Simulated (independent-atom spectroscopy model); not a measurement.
Calculated for a thin film: kinematic factor at the mean atomic weight, Rutherford cross section in the laboratory frame with L'Ecuyer screening, area = atoms × cross section. Energy loss, isotope splitting and nuclear resonances are left out, resolution is ideal, and atoms about as light as the ion give no peak. Conditions: 2 MeV ⁴He ions, scattering angle 165°.

**Question.** Which composition gives this spectrum?

| energy (keV) | relative intensity |
| --- | --- |
| 1531 | 35.5 |
| 1610 | 100.0 |
| 1675 | 74.3 |

In this model the signal per atom, relative to the largest, is 0.478 for the peak at 1531, 0.673 for the peak at 1610, 1.00 for the peak at 1675.

A. YCoGe₂
B. YCo₂Ge₂
C. Y₃Co₂Ge₄
D. YCoGe

**Answer.** A. Assignments: 1531 Co, 1610 Ge, 1675 Y. Intensity over signal per atom gives Co 35.5/0.478 ≈ 74, Ge 100.0/0.673 ≈ 150, Y 74.3/1.00 ≈ 74, in the ratio 1 : 2 : 1.
